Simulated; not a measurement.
Relaxed ZrS2 (CdI2 type):

```
ZrS2
1.0
    3.67430     0.00000     0.00000
   -1.83715     3.18204     0.00000
    0.00000     0.00000     5.86030
Zr S
1 2
Direct
  0.00000   0.00000   0.00000
  0.33333   0.66667   0.24615
  0.66667   0.33333   0.75385
```

Method: r2SCAN+rVV10 (plane waves to 500 eV, PAW, scalar-relativistic). k mesh 8×8×5 (Γ-centred), Fermi-Dirac smearing 0.05 eV. As the smearing reaches across the gap at some points, energies and forces of such displacements shift with the k mesh and the smearing. ZrS2 is run without spin polarisation. ZrS2 was relaxed with its symmetry unable to fall.

One atom of the cell was then moved (with its periodic images), all else fixed, and the forces (eV/Å) came out as:

| atom | Fx | Fy | Fz |
|---|---|---|---|
| Zr1 | 0.000 | 0.000 | 4.814 |
| S2 | 0.000 | 0.000 | 2.114 |
| S3 | 0.000 | 0.000 | -6.927 |

Which atom was moved, and by which vector (Å)?

S3, by (0.00, 0.00, 0.77), 0.77 Å in all.

(A displaced cell: forces are minus the slopes of the energy, force constants its curvatures, and phonons follow from these.)
